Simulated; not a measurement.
Is this Sn2PbSe3 stable against decomposition?

These are results of DFT PBE, scalar-relativistic, plane waves, PAW, not measurements. Settings: cutoff 420 eV, Γ-centred meshes spaced at most about 0.3 Å⁻¹ (2π included), Gaussian smearing. No spin polarisation.

Energies over the elements count from the elements' standard structures at the same level, with no fitted energy shifts. The references include grey tin.

Temperature and zero-point effects are left out. Weakly bound directions are ill-defined at this level, which has no dispersion term (Sn2PbSe3 Cmcm, SnSe Pnma). These runs have no spin–orbit coupling, which can matter for Pb. The reference form of Se is held partly by dispersion forces, which this level lacks.

The competitors are the elements and 6 reference phases of this chemical system (from databases or known types: PbSe, Sn3Pb, SnPb, SnPb3, SnSe, SnSe2), relaxed at the same level; other known phases may be missing.

The candidate was reached from: Pb/Sn ordered on a cell of PbSe.

```cif
data_structure
_symmetry_space_group_name_H-M 'P 1'
_symmetry_Int_Tables_number 1
_cell_length_a 6.4410
_cell_length_b 6.4410
_cell_length_c 13.0823
_cell_angle_alpha 90.000
_cell_angle_beta 90.000
_cell_angle_gamma 140.894
_cell_volume 342.34
loop_
_atom_site_label
_atom_site_type_symbol
_atom_site_fract_x
_atom_site_fract_y
_atom_site_fract_z
_atom_site_occupancy
Sn1 Sn 0.63140 0.36860 0.08418 1
Sn2 Sn 0.63140 0.36860 0.41582 1
Sn3 Sn 0.36860 0.63140 0.91582 1
Sn4 Sn 0.36860 0.63140 0.58418 1
Pb1 Pb 0.62717 0.37283 0.75000 1
Pb2 Pb 0.37283 0.62717 0.25000 1
Se1 Se 0.85605 0.14395 0.07936 1
Se2 Se 0.85605 0.14395 0.42064 1
Se3 Se 0.86263 0.13737 0.75000 1
Se4 Se 0.14395 0.85605 0.92064 1
Se5 Se 0.13737 0.86263 0.25000 1
Se6 Se 0.14395 0.85605 0.57936 1
```

**Question.** Into what would it decompose?

**Answer.** Its formation energy is -0.455 eV/atom. The lowest competing mixture at this composition is this:

```csv
phase,space group,source,share of atoms,ΔE_f (eV/atom)
PbSe,Fm-3m (No. 225),Materials Project,0.3333,-0.565
SnSe,Pnma (No. 62),COD,0.6667,-0.439
```

The mixture lies at -0.481 eV/atom, and the candidate lies 26 meV/atom above it. The candidate matches no cell in the subsets of the Crystallography Open Database and the Materials Project at hand. Such a margin is small enough for a metastable phase. Whether it is a true minimum wasn't tested by phonons.
